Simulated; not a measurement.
CoPdN$_{2}$ in space group R-3m (No. 166; Co on 3b, Pd on 3a, N on 6c), the unnamed program at the r²SCAN level (PAW), all energies at zero smearing, with the estimated change up to a 700 eV cutoff added, with one set of potentials and settings (totals compare only within such a set). Cell of 4 atoms (1 Co, 1 Pd, 2 N): -12885.203 eV.

```csv
element,reference phase,E (eV/atom)
Co,"Fm-3m, 1 atoms in the cell, spin-polarised",-5131.5584
Pd,"Fm-3m, 1 atoms in the cell",-6985.7456
N,"Pa-3, 8 atoms in the cell",-384.8315
```

Formation energy per atom, worked out: (-12885.203 − 1×(-5131.5584) − 1×(-6985.7456) − 2×(-384.8315))/4 = 0.441 eV/atom (43 kJ per mol of atoms), at 0 K, without zero-point energy or fitted corrections.

The start of the workflow was typed in or built on a structure type; neither database checked (COD, Materials Project) lists it. Its standing as an ambient phase is unchecked. The r²SCAN relaxation kept the symmetry of its start; its stability against distortions is not shown here. Magnetic state: ferromagnetic, the only order run, not a proven ground state. Its formation energy is positive at this level, so the cell may be metastable or incomplete. Other orbital occupations within this spin state were not tried. No Hubbard U is applied. The references are the lowest solids computed at this level, not always the standard phases (solids in place of the gases).

Potentials: the later of the program's two PAW sets.
